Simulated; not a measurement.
Input for the program (plane-wave DFT, PAW):

```yaml
crystal:
  lattice:
    - [4.0580786425, 0.0, 0.0]
    - [0.0, 4.0580786425, 0.0]
    - [0.0, 0.0, 4.0580786425]
  atoms:
    - { symbol: Hf, position: [0.0, 0.0, 0.0] }
    - { symbol: Os, position: [0.5, 0.5, 0.0] }
    - { symbol: Os, position: [0.5, 0.0, 0.5] }
    - { symbol: Os, position: [0.0, 0.5, 0.5] }
basis:
  ecutwfc: 420
kpoints:
  mp_grid: { grid: [10, 10, 10] }
hamiltonian:
  xc: pbe
scf:
  occupations: { method: gaussian, width: 0.1 }
output:
  forces: true
  stress: true
  eigenvalues: true
```

Command:
```bash
dft run input.yaml --threads 1 --pin off --max-ram 1331MiB --backend cpu --events-out ev --progress --plain --runs-dir out
```

Computed with DFT PBE, scalar-relativistic, plane waves, PAW.

Part of what the program printed, abridged (iterations and final results):

```
SCF iter   1: F=—  HF=-49875.043468 eV  |F-HF|=—  |Δ(HF+E_count)|=         —  Δρ=5.72e-3  dr2=1.26e-2  ethr=1.77e-3  ⟨swp⟩=4.3  Hψ=7419  notcnv=0
SCF iter   2: F=—  HF=-49875.044165 eV  |F-HF|=—  |Δ(HF+E_count)|=   6.96e-4  Δρ=2.98e-3  dr2=3.62e-3  ethr=1.71e-5  ⟨swp⟩=2.0  Hψ=3614  notcnv=0  defer=7
SCF iter   3: F=—  HF=-49875.043985 eV  |F-HF|=—  |Δ(HF+E_count)|=   1.80e-4  Δρ=5.84e-4  dr2=2.23e-4  ethr=4.90e-6  ⟨swp⟩=2.0  Hψ=3596  notcnv=0  defer=7
SCF iter   4: F=—  HF=-49875.043732 eV  |F-HF|=—  |Δ(HF+E_count)|=   2.54e-4  Δρ=3.35e-4  dr2=7.52e-5  ethr=3.01e-7  ⟨swp⟩=2.6  Hψ=4344  notcnv=0  defer=7
SCF iter   5: F=—  HF=-49875.043692 eV  |F-HF|=—  |Δ(HF+E_count)|=   3.95e-5  Δρ=9.45e-5  dr2=4.95e-6  ethr=1.02e-7  ⟨swp⟩=2.0  Hψ=3549  notcnv=0  defer=7
SCF iter   6: F=—  HF=-49875.043689 eV  |F-HF|=—  |Δ(HF+E_count)|=   2.87e-6  Δρ=2.30e-5  dr2=2.36e-7  ethr=6.69e-9  ⟨swp⟩=2.1  Hψ=4326  notcnv=0  defer=7
SCF iter   7: F=-49875.043689 eV  HF=-49875.043689 eV  |F-HF|=4.07e-10  |Δ(HF+E_count)|=  1.75e-10  Δρ=4.06e-6  dr2=6.85e-9  ethr=1.35e-10  ⟨swp⟩=7.2  Hψ=8706  notcnv=0
SCF 1 converged in 7 iterations: F = -49875.043689 eV  dr2 = 6.85e-9
SCF converged after 7 iterations
Free energy (F): -49875.043689 eV
Harris-Foulkes:  -49875.043689 eV  (|F-HF|=4.07e-10)
Internal energy: -49875.014712 eV  (E = F + TS)
E sigma→0 (E₀):  -49875.029201 eV
Entropy (-TS):   -0.028977 eV (-7.244 meV/atom)
Fermi energy:    22.084793 eV
--- Per-component energies (eV) ---
  E_band       = -222.715893
  E_kinetic    = 2103.131856
  E_local      = -7708.271731  (includes V_loc(G=0)·N_el)
  E_nonlocal   = -1250.743723
  E_hartree    = 3476.429317
  E_xc         = -1097.051670
  E_vxc        = -1114.046141  (∫ρ·V_xc dr)
  E_paw        = -33962.430316  (= ΣΔE_a)
  E_vpaw       = 794.356643  (= ΣTr[D̂ρ^β])
  E_aug_tail   = -0.000191  (compensation charges beyond the density's cutoff)
  E_ewald      = -11436.078255
  E_smearing   = -0.028977  (= −TS)
--- Forces (eV/Å), atoms counted from 1 ---
  atom   1  Hf     0.00000000     0.00000000     0.00000000
  atom   2  Os     0.00000000     0.00000000     0.00000000
  atom   3  Os     0.00000000     0.00000000     0.00000000
  atom   4  Os     0.00000000     0.00000000     0.00000000
--- Stress (GPa, compression-positive) ---
      -15.074076       0.000000       0.000000
        0.000000     -15.074076       0.000000
        0.000000       0.000000     -15.074076
  P = ⅓ Tr σ = -15.0741 GPa (-150.741 kbar)
--- Band table (eV; the first three rows and the last of 56) ---
  k-point 0: bands = ["-63.5975", "-63.5531", "-63.5531", "-38.9794", "-23.2172", "-23.2172", "-23.2172", "-22.8995", "-22.8995", "-22.8995", "-22.8095", "-22.8095", "-22.8095", "-7.6836", "-7.6836", "-7.6836", "11.0698", "11.0698", "11.0698", "11.0725", "11.0725", "11.0725", "11.0800", "13.2855", "16.5698", "16.7131", "16.7131", "17.3664", "17.3664", "17.3664", "20.7399", "20.7399", "20.7399", "22.9223", "22.9223", "24.3253", "24.8557", "24.8557", "24.8557", "24.9186", "24.9186", "24.9186", "27.1196", "27.1196", "28.7652"]
  k-point 1: bands = ["-63.5965", "-63.5541", "-63.5531", "-38.9794", "-23.2121", "-23.2121", "-23.2083", "-22.9011", "-22.9011", "-22.9000", "-22.8192", "-22.8131", "-22.8131", "-7.6900", "-7.6849", "-7.6849", "11.0688", "11.0695", "11.0695", "11.0712", "11.0724", "11.0724", "11.0795", "13.4239", "16.6506", "16.7869", "16.8281", "17.4236", "17.4570", "17.4570", "20.6369", "20.8022", "20.8022", "22.7898", "22.9404", "23.7939", "23.7939", "24.1731", "24.3078", "24.8562", "25.6901", "25.6901", "27.0176", "27.0876", "28.7437"]
  k-point 2: bands = ["-63.5937", "-63.5568", "-63.5531", "-38.9795", "-23.1977", "-23.1977", "-23.1825", "-22.9065", "-22.9065", "-22.9013", "-22.8472", "-22.8223", "-22.8223", "-7.7067", "-7.6883", "-7.6883", "11.0661", "11.0679", "11.0686", "11.0686", "11.0723", "11.0723", "11.0781", "13.8285", "16.8173", "17.0327", "17.1601", "17.5904", "17.7263", "17.7263", "20.3528", "20.9680", "20.9680", "22.4115", "22.6844", "22.6844", "22.9716", "23.0720", "23.7334", "24.8575", "25.7457", "25.7457", "26.7165", "26.7493", "28.6932"]
  k-point 55: bands = ["-63.5677", "-63.5677", "-63.5677", "-38.9780", "-23.4005", "-23.1110", "-23.1110", "-23.1110", "-22.8979", "-22.8979", "-22.7625", "-22.7625", "-22.7625", "-7.7055", "-7.7055", "-7.7055", "11.0684", "11.0684", "11.0684", "11.0730", "11.0730", "11.0730", "11.0769", "16.3396", "16.3396", "16.3396", "16.8199", "19.9674", "19.9674", "19.9674", "20.5841", "20.5841", "20.5841", "21.2934", "21.2934", "22.1020", "22.9161", "22.9161", "22.9161", "24.3453", "24.3453", "24.3453", "26.4411", "26.4411", "26.4411"]
```

The run converged.

Spin–orbit coupling is left out, which can shift energies with elements as heavy as these.

Timing: the PBE single point behind this (4 atoms in its input) took 18 s on one thread (processor not recorded). The program was a development build.
